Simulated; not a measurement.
Data:

TiO2:
```
TiO2
1.0
   -1.89925     1.89925     4.85160
    1.89925    -1.89925     4.85160
    1.89925     1.89925    -4.85160
Ti O
2 4
Direct
  0.00000   0.00000   0.00000
  0.75000   0.25000   0.50000
  0.95641   0.45641   0.50000
  0.20641   0.20641   0.00000
  0.79359   0.79359   0.00000
  0.54359   0.04359   0.50000
```

This is the PBE-relaxed structure.

Problem. All from DFT-PBE with PAW potentials, unless another level is named. Predict the hole effective mass.

Solution. 0.94, 1.8, 2.4 mₑ (principal values).

Problem. And the band gap?

Solution. 2.13 eV (indirect).

Problem. Predict the formation energy from the elements (no fitted shifts).

Solution. -3.03 eV/atom.

Problem. Predict the valence-band maximum.

Solution. on the Γ–X line, 86 % of the way from Γ.

Problem. And the conduction-band minimum?

Solution. at Γ.

Space group I4_1/amd (anatase). The PBE relaxation kept the symmetry of its start. No spin polarisation was allowed. The references are the lowest solids computed at this level, not always the standard phases (solids in place of the gases).

Potentials: the earlier of the program's two PAW sets.
